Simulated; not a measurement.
Data:

SiRu:
```xyz
8
Lattice="4.6900 0.0000 0.0000 0.0000 4.6900 0.0000 0.0000 0.0000 4.6900" Properties=species:S:1:pos:R:3 pbc="T T T"
Si     0.7585     1.5865     3.1034
Si     1.5865     3.1034     0.7585
Si     3.1034     0.7585     1.5865
Si     3.9315     3.9315     3.9315
Ru     4.0751     2.9598     1.7301
Ru     2.9598     1.7301     4.0751
Ru     1.7301     4.0751     2.9598
Ru     0.6149     0.6149     0.6149
```

This is the PBEsol-relaxed structure. x, y and z are the axes in which the lattice vectors are written.

**Question.** All from PBEsol in a plane-wave PAW code, unless another level is named. Estimate the gap with spin–orbit coupling.

**Answer.** 0.16 eV.

**Question.** Give the smallest direct gap on the standard path.

**Answer.** 0.34 eV.

**Question.** What about the formation energy from the elements (no fitted shifts)?

**Answer.** -0.71 eV/atom.

**Question.** Give the hole effective mass.

**Answer.** 0.63, 2.7, 3.8 mₑ (principal values).

**Question.** What about the band gap?

**Answer.** 0.22 eV (indirect).

**Question.** What about the conduction-band minimum?

**Answer.** off the standard path, at k = (0.000, 0.247, 0.286) in fractions of the reciprocal vectors.

Space group P2_13. Symmetry was held in the PBEsol relaxation. No spin polarisation was allowed. The references are the lowest solids computed at this level, not always the standard phases. Spin–orbit coupling is left out wherever it is not named.

Potentials: the earlier of the program's two PAW sets. The files were generated under PBE; for other functionals the program regenerates the frozen cores, and for LDA and PBEsol the local potential too.
